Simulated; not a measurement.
Cs2TcF6:
Space group P-3m1 (No. 164); a = b = 6.264 Å, c = 4.985 Å, α = β = 90.00°, γ = 120.00°

| atom | site | symmetry | x | y | z |
|---|---|---|---|---|---|
| Cs | 2d | 3m. | 0.3333 | 0.6667 | 0.2972 |
| Tc | 1a | -3m. | 0.0000 | 0.0000 | 0.0000 |
| F | 6i | .m. | 0.2992 | 0.1496 | 0.2158 |
The run is spin-polarised.

Relaxed at zero pressure with the unnamed program at the r²SCAN level (PAW).

Task: The volume is raised by 9 % and shape and atoms relax at that volume. What pressure results, and how do the axes share the change?

Result: -1.5 GPa; a 1.8 %, b 1.8 %, c 5.1 %; the energy rises by 9 meV/atom.

Task: The gap sampled on the k-mesh is 2.83 eV before. And after?

Result: 2.86 eV.

Task: Give the new structure.

Result: 
Space group P-3m1 (No. 164); a = 6.378 Å, b = 6.378 Å, c = 5.241 Å, α = 90.00°, β = 90.00°, γ = 120.00°

```csv
atom,site,symmetry,x,y,z
Cs,2d,3m.,0.3333,0.6667,0.2927
Tc,1a,-3m.,0.0000,0.0000,0.0000
F,6i,.m.,0.2938,0.1469,0.2066
```

The phase is kept; no other phase was compared at this pressure.

The workflow started from a Materials Project entry (that database holds measured and hypothetical structures alike); the Crystallography Open Database files this formula in space group No. 164, but the cells were not matched. Whether it is the stable phase at ambient conditions was not checked. The cell was relaxed with r²SCAN under the symmetry of its start; whether a distortion lowers the energy is not shown. The state shown is ferromagnetic. Four antiferromagnetic orders, compared with it on coarse meshes, came out about 0.1 meV/atom lower, which was treated as a tie, so ferromagnetism is not shown to be the ground state. Other orbital occupations within this spin state were not tried. No Hubbard U is applied. Spin–orbit coupling is left out wherever it is not named.

Potentials: the later of the program's two PAW sets.
